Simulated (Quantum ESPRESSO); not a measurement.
SiPO3F3, one run as intended and one with a planted mistake

A calculation, not a measurement. The program is pw.x of Quantum ESPRESSO 7.5 (plane-wave density functional theory). The cell is made up: 8 atoms on a quartz lattice with one site empty, with randomly drawn elements, strain and displacements, not relaxed. PseudoDojo standard norm-conserving files (v0.5 for PBE, v0.4.1 for LDA and PBEsol) set the functional; there is no spin polarisation, spin-orbit coupling or dispersion term, and the masses in the input are unused placeholders.

Intended input:

```
&control calculation='scf', pseudo_dir='./dojo.nc.sr.pbe.v0_5.standard.upf', outdir='./o', disk_io='low', tprnfor=.true., tstress=.true. /
&system ibrav=0, nat=8, ntyp=4, nbnd=30, ecutwfc=84.00895049, nosym=.true., tot_charge=0,
 occupations='smearing', smearing='fd', degauss=0.0018374661
/
&electrons conv_thr=7.350e-09, electron_maxstep=60, /
ATOMIC_SPECIES
F 1.0 F.upf
O 1.0 O.upf
P 1.0 P.upf
Si 1.0 Si.upf
CELL_PARAMETERS angstrom
4.9891 0.0 0.0
-2.4946 4.3207 0.0
0.0 0.0 5.4761
ATOMIC_POSITIONS angstrom
Si 2.3233 0.0228 3.6858
P -1.0924 1.961 1.7286
O 1.3765 1.1433 4.3342
F 3.2498 0.6338 2.4816
F 2.7205 2.5373 0.6881
O 0.2648 1.7914 1.2299
O -1.1816 3.2218 3.0293
F 0.73 3.6702 4.8763
K_POINTS automatic
5 5 4 1 1 1
```

The log is shortened where brackets say so; the opening notice, blank lines, dates and the lines on written files are dropped, and the path of the files is cut. It prints rydbergs, bohrs and kilobars, and counts compression as positive stress. Where no state is partly filled, the Fermi energy that it prints is only some level between the filled and the empty states on the mesh, and need not lie in the true gap.

Log of the intended run:

```
     Program PWSCF v.7.5
     Parallel version (MPI & OpenMP), running on       4 processor cores
     Number of MPI processes:                 4
     Threads/MPI process:                     1
     [start-up lines left out]
     bravais-lattice index     =            0
     lattice parameter (alat)  =       9.4280  a.u.
     unit-cell volume          =     796.6073 (a.u.)^3
     number of atoms/cell      =            8
     number of atomic types    =            4
     number of electrons       =        48.00
     number of Kohn-Sham states=           30
     kinetic-energy cutoff     =      84.0090  Ry
     charge density cutoff     =     336.0358  Ry
     scf convergence threshold =      7.3E-09
     mixing beta               =       0.7000
     number of iterations used =            8  plain     mixing
     Exchange-correlation= PBE
                           (   1   4   3   4   0   0   0)
     [axes and pseudopotential details left out]
   Cartesian axes
     site n.     atom                  positions (alat units)
         1        Si     tau(   1) = (   0.4656752   0.0045700   0.7387705  )
         2        P      tau(   2) = (  -0.2189573   0.3930569   0.3464753  )
         3        O      tau(   3) = (   0.2759015   0.2291596   0.8687338  )
         4        F      tau(   4) = (   0.6513800   0.1270369   0.4974043  )
         5        F      tau(   5) = (   0.5452887   0.5085687   0.1379207  )
         6        O      tau(   6) = (   0.0530757   0.3590628   0.2465174  )
         7        O      tau(   7) = (  -0.2368363   0.6457678   0.6071837  )
         8        F      tau(   8) = (   0.1463190   0.7356437   0.9773907  )
     number of k points=    50  Fermi-Dirac smearing, width (Ry)=  0.0018
                       cart. coord. in units 2pi/alat
        k(    1) = (   0.1000000   0.1732057   0.1138835), wk =   0.0400000
        k(    2) = (   0.1000000   0.1732057   0.3416505), wk =   0.0400000
     [further k points left out]
     Dense  grid:    82897 G-vectors     FFT dimensions: (  60,  60,  64)
     Estimated max dynamical RAM per process >     167.35 MB
     Estimated total dynamical RAM >     608.67 MB
     Initial potential from superposition of free atoms
     starting charge      47.9992, renormalised to      48.0000
     Starting wfcs are   32 randomized atomic wfcs
     total cpu time spent up to now is        3.2 secs
     per-process dynamical memory:   126.8 Mb
     Self-consistent Calculation
     iteration #  1     ecut=    84.01 Ry     beta= 0.70
     Davidson diagonalization with overlap
     ethr =  1.00E-02,  avg # of iterations =  3.0
     total cpu time spent up to now is        8.5 secs
     total energy              =    -268.43092926 Ry
     estimated scf accuracy    <       2.31162251 Ry
     iteration #  2     ecut=    84.01 Ry     beta= 0.70
     Davidson diagonalization with overlap
     ethr =  4.82E-03,  avg # of iterations =  3.4
     total cpu time spent up to now is       14.1 secs
     total energy              =    -267.46167773 Ry
     estimated scf accuracy    <      10.36223307 Ry
     [iterations 3 to 12 left out]
     iteration # 13     ecut=    84.01 Ry     beta= 0.70
     Davidson diagonalization with overlap
     ethr =  7.34E-11,  avg # of iterations =  4.6
     total cpu time spent up to now is       59.3 secs
     total energy              =    -269.53904167 Ry
     estimated scf accuracy    <       0.00000008 Ry
     iteration # 14     ecut=    84.01 Ry     beta= 0.70
     Davidson diagonalization with overlap
     ethr =  7.34E-11,  avg # of iterations =  2.6
     total cpu time spent up to now is       63.0 secs
     End of self-consistent calculation
     [lines on levels left out]
     the Fermi energy is     2.8548 ev
!    total energy              =    -269.53904168 Ry
     estimated scf accuracy    <          7.7E-10 Ry
     smearing contrib. (-TS)   =      -0.00000000 Ry
     internal energy E=F+TS    =    -269.53904168 Ry
     The total energy is F=E-TS. E is the sum of the following terms:
     one-electron contribution =    -148.59837802 Ry
     hartree contribution      =      97.42270883 Ry
     xc contribution           =     -65.43525560 Ry
     ewald contribution        =    -152.92811689 Ry
     convergence has been achieved in  14 iterations
     Forces acting on atoms (cartesian axes, Ry/au):
     atom    1 type  4   force =    -0.17498143    0.00607052    0.25651244
     atom    2 type  3   force =     0.01615613    0.27832482   -0.00699522
     atom    3 type  2   force =     0.06469373   -0.05638775   -0.07764561
     atom    4 type  1   force =     0.05225792   -0.02093850   -0.07764184
     atom    5 type  1   force =     0.09598332   -0.06827058    0.10210491
     atom    6 type  2   force =    -0.03699638   -0.03778655    0.00607186
     atom    7 type  2   force =    -0.01611640   -0.13234204   -0.12936796
     atom    8 type  1   force =    -0.00099689    0.03133007   -0.07303859
     Total force =     0.514568     Total SCF correction =     0.000056
     Computing stress (Cartesian axis) and pressure
          total   stress  (Ry/bohr**3)                   (kbar)     P=      -31.00
  -0.00013859   0.00046379  -0.00056682          -20.39       68.23      -83.38
   0.00046379  -0.00015732  -0.00034460           68.23      -23.14      -50.69
  -0.00056682  -0.00034460  -0.00033624          -83.38      -50.69      -49.46
     init_run     :      2.54s CPU      2.65s WALL (       1 calls)
     electrons    :     59.26s CPU     59.80s WALL (       1 calls)
     forces       :      0.81s CPU      0.83s WALL (       1 calls)
     stress       :      2.70s CPU      2.70s WALL (       1 calls)
     [timing details left out]
     PWSCF        :   1m 5.93s CPU   1m 6.63s WALL
     JOB DONE.
```

A second run has one planted mistake: the cell has the wrong charge. The input lines that differ, file-writing options aside:

```
- &system ibrav=0, nat=8, ntyp=4, nbnd=30, ecutwfc=84.00895049, nosym=.true., tot_charge=0,
+ &system ibrav=0, nat=8, ntyp=4, nbnd=30, ecutwfc=84.00895049, nosym=.true., tot_charge=1,
```

Its log:

```
     Program PWSCF v.7.5
     Parallel version (MPI & OpenMP), running on       4 processor cores
     Number of MPI processes:                 4
     Threads/MPI process:                     1
     [start-up lines left out]
     bravais-lattice index     =            0
     lattice parameter (alat)  =       9.4280  a.u.
     unit-cell volume          =     796.6073 (a.u.)^3
     number of atoms/cell      =            8
     number of atomic types    =            4
     number of electrons       =        47.00
     number of Kohn-Sham states=           30
     kinetic-energy cutoff     =      84.0090  Ry
     charge density cutoff     =     336.0358  Ry
     scf convergence threshold =      7.3E-09
     mixing beta               =       0.7000
     number of iterations used =            8  plain     mixing
     Exchange-correlation= PBE
                           (   1   4   3   4   0   0   0)
     [axes and pseudopotential details left out]
   Cartesian axes
     site n.     atom                  positions (alat units)
         1        Si     tau(   1) = (   0.4656752   0.0045700   0.7387705  )
         2        P      tau(   2) = (  -0.2189573   0.3930569   0.3464753  )
         3        O      tau(   3) = (   0.2759015   0.2291596   0.8687338  )
         4        F      tau(   4) = (   0.6513800   0.1270369   0.4974043  )
         5        F      tau(   5) = (   0.5452887   0.5085687   0.1379207  )
         6        O      tau(   6) = (   0.0530757   0.3590628   0.2465174  )
         7        O      tau(   7) = (  -0.2368363   0.6457678   0.6071837  )
         8        F      tau(   8) = (   0.1463190   0.7356437   0.9773907  )
     number of k points=    50  Fermi-Dirac smearing, width (Ry)=  0.0018
                       cart. coord. in units 2pi/alat
        k(    1) = (   0.1000000   0.1732057   0.1138835), wk =   0.0400000
        k(    2) = (   0.1000000   0.1732057   0.3416505), wk =   0.0400000
     [further k points left out]
     Dense  grid:    82897 G-vectors     FFT dimensions: (  60,  60,  64)
     Estimated max dynamical RAM per process >     167.35 MB
     Estimated total dynamical RAM >     608.67 MB
     Initial potential from superposition of free atoms
     starting charge      47.9992, renormalised to      47.0000
     Starting wfcs are   32 randomized atomic wfcs
     total cpu time spent up to now is        2.9 secs
     per-process dynamical memory:   130.1 Mb
     Self-consistent Calculation
     iteration #  1     ecut=    84.01 Ry     beta= 0.70
     Davidson diagonalization with overlap
     ethr =  1.00E-02,  avg # of iterations =  3.0
     total cpu time spent up to now is        8.4 secs
     total energy              =    -268.55784806 Ry
     estimated scf accuracy    <       2.37689793 Ry
     iteration #  2     ecut=    84.01 Ry     beta= 0.70
     Davidson diagonalization with overlap
     ethr =  5.06E-03,  avg # of iterations =  2.2
     total cpu time spent up to now is       13.6 secs
     total energy              =    -268.79098791 Ry
     estimated scf accuracy    <       3.89354965 Ry
     [iterations 3 to 12 left out]
     iteration # 13     ecut=    84.01 Ry     beta= 0.70
     Davidson diagonalization with overlap
     ethr =  1.57E-09,  avg # of iterations =  2.0
     total cpu time spent up to now is       52.9 secs
     total energy              =    -269.63349260 Ry
     estimated scf accuracy    <       0.00000003 Ry
     iteration # 14     ecut=    84.01 Ry     beta= 0.70
     Davidson diagonalization with overlap
     ethr =  7.25E-11,  avg # of iterations =  2.0
     total cpu time spent up to now is       56.8 secs
     End of self-consistent calculation
     [lines on levels left out]
     the Fermi energy is     0.2947 ev
!    total energy              =    -269.63349260 Ry
     estimated scf accuracy    <          4.3E-09 Ry
     smearing contrib. (-TS)   =      -0.00207483 Ry
     internal energy E=F+TS    =    -269.63141777 Ry
     The total energy is F=E-TS. E is the sum of the following terms:
     one-electron contribution =    -148.38998582 Ry
     hartree contribution      =      96.20184122 Ry
     xc contribution           =     -64.51515627 Ry
     ewald contribution        =    -152.92811689 Ry
     convergence has been achieved in  14 iterations
     Forces acting on atoms (cartesian axes, Ry/au):
     atom    1 type  4   force =    -0.07333860   -0.11585669    0.17290101
     atom    2 type  3   force =    -0.02544015    0.27597863   -0.03277703
     atom    3 type  2   force =    -0.00710811    0.01727929   -0.01960056
     atom    4 type  1   force =     0.03785884    0.00001716   -0.05844929
     atom    5 type  1   force =     0.10532913   -0.07608111    0.11327608
     atom    6 type  2   force =    -0.01304252   -0.03710328    0.01064134
     atom    7 type  2   force =    -0.00296589   -0.11261841   -0.10896834
     atom    8 type  1   force =    -0.02129270    0.04838441   -0.07702322
     Total force =     0.443657     Total SCF correction =     0.000186
     Computing stress (Cartesian axis) and pressure
          total   stress  (Ry/bohr**3)                   (kbar)     P=     -158.52
  -0.00088628   0.00031991  -0.00066218         -130.38       47.06      -97.41
   0.00031991  -0.00108036  -0.00026428           47.06     -158.93      -38.88
  -0.00066218  -0.00026428  -0.00126623          -97.41      -38.88     -186.27
     init_run     :      2.54s CPU      2.64s WALL (       1 calls)
     electrons    :     53.60s CPU     53.92s WALL (       1 calls)
     forces       :      0.73s CPU      0.75s WALL (       1 calls)
     stress       :      2.40s CPU      2.41s WALL (       1 calls)
     [timing details left out]
     PWSCF        :     59.54s CPU   1m 0.03s WALL
     JOB DONE.
```

```
                                            intended run  run with the mistake
                          free energy (eV)     -3667.265             -3668.551
                    smearing term -TS (eV)        0.0000               -0.0282
                            pressure (GPa)         -3.10                -15.85
            largest force component (eV/Å)         7.156                 7.096
largest change of a force component (eV/Å)                               3.135
                                iterations            14                    14
```

For scale, a rerun of the intended cell at 1437 eV and a 7 x 7 x 6 mesh moved values by no more than 0.003 eV in energy, 0.03 GPa in stress and 0.002 eV/Å in force. The charged cell sits in a uniform background, so its energy and stress rest on the program's zero of potential.